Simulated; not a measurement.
A plane-wave DFT run (scalar-relativistic PAW potentials unless the input names others): input and command.

```yaml
crystal:
  lattice:
    - [0.0, 3.8200646892, 3.8200646892]
    - [3.8200646892, 0.0, 3.8200646892]
    - [3.8200646892, 3.8200646892, 0.0]
  atoms:
    - { symbol: Sc, position: [0.0, 0.0, 0.0] }
    - { symbol: I, position: [0.5, 0.5, 0.5] }
basis:
  ecutwfc: 420
kpoints:
  mp_grid: { grid: [15, 15, 15] }
hamiltonian:
  xc: pbe
scf:
  occupations: { method: gaussian, width: 0.1 }
output:
  forces: true
  eigenvalues: true
  stress: true
```

```bash
dft run input.yaml --threads 1 --pin off --max-ram 1331MiB --backend cpu --events-out ev --progress --plain --runs-dir out
```

Abridged log:
```
Basis set: ecut = 420 eV, 2109 PW (Γ), exchange–correlation on 80×80×80 points (8 copies of the dense FFT grid, shifted against one another)
Bands: 18, of which v1, the nominal top of the filled ones, is band 14 counted from 1 (13 counted from 0)
Symmetry: 48 space group operations
k-points: 120 of 3375
SCF iter   1: F=—  HF=-9647.308250 eV  |F-HF|=—  |Δ(HF+E_count)|=         —  Δρ=5.60e-3  dr2=4.74e-2  ethr=1.77e-3  ⟨swp⟩=6.5  Hψ=24706  notcnv=0
automatic band count: the SCF goes on with 22 bands, as 18 were too few: the levels above may hold too much charge
SCF iter   2: F=—  HF=-9647.303843 eV  |F-HF|=—  |Δ(HF+E_count)|=   4.41e-3  Δρ=1.27e-3  dr2=3.87e-3  ethr=1.69e-4  ⟨swp⟩=1.9  Hψ=4098  notcnv=0  defer=12
SCF iter   3: F=—  HF=-9647.304358 eV  |F-HF|=—  |Δ(HF+E_count)|=   5.14e-4  Δρ=1.12e-3  dr2=2.46e-3  ethr=1.38e-5  ⟨swp⟩=1.9  Hψ=3027  notcnv=0  defer=13
SCF iter   4: F=—  HF=-9647.304158 eV  |F-HF|=—  |Δ(HF+E_count)|=   2.00e-4  Δρ=1.94e-4  dr2=5.51e-5  ethr=8.80e-6  ⟨swp⟩=1.8  Hψ=2750  notcnv=0  defer=13
SCF iter   5: F=—  HF=-9647.304198 eV  |F-HF|=—  |Δ(HF+E_count)|=   4.08e-5  Δρ=5.58e-5  dr2=6.16e-6  ethr=1.97e-7  ⟨swp⟩=2.1  Hψ=3937  notcnv=0  defer=13
SCF iter   6: F=—  HF=-9647.304202 eV  |F-HF|=—  |Δ(HF+E_count)|=   3.52e-6  Δρ=1.49e-5  dr2=4.01e-7  ethr=2.20e-8  ⟨swp⟩=2.0  Hψ=3229  notcnv=0  defer=13
SCF iter   7: F=-9647.304202 eV  HF=-9647.304203 eV  |F-HF|=5.65e-8  |Δ(HF+E_count)|=   5.89e-7  Δρ=7.39e-6  dr2=7.12e-8  ethr=3.57e-10  ⟨swp⟩=7.5  Hψ=11612  notcnv=0
SCF 1 converged in 7 iterations: F = -9647.304202 eV  dr2 = 7.12e-8
SCF converged after 7 iterations
Free energy (F): -9647.304202 eV
Harris-Foulkes:  -9647.304203 eV  (|F-HF|=5.65e-8)
Internal energy: -9647.258399 eV  (E = F + TS)
E sigma→0 (E₀):  -9647.281301 eV
Entropy (-TS):   -0.045804 eV (-22.902 meV/atom)
Fermi energy:    4.099618 eV
--- Forces (eV/Å), atoms counted from 1 ---
  atom   1  Sc     0.00000000     0.00000000     0.00000000
  atom   2  I      0.00000000     0.00000000     0.00000000
--- Stress (GPa, compression-positive) ---
       -4.909980       0.000000       0.000000
        0.000000      -4.909980       0.000000
        0.000000       0.000000      -4.909980
  P = ⅓ Tr σ = -4.9100 GPa (-49.100 kbar)
```

Apart from outputs and empty bands, the input differs from a reference run on usual settings in kpoints.mp_grid.grid: [10, 10, 10] → [15, 15, 15]. The reference, at the same geometry (not necessarily relaxed), gave pressure -4.91 GPa, largest force 0.000 eV/Å, no gap on the mesh. This run converged in 7 SCF iterations (reference: 7) with an energy at zero smearing 1.13 meV/atom below the reference's, pressure -4.91 GPa, largest force 0.000 eV/Å, no gap on the mesh.

Timing: of two timed runs behind this (inputs of 2 atoms), the shorter took 17 s of wall time and the longer 30 s, on one thread (processor not recorded). Among them: PBE single point, 17 s. The program was a development build.
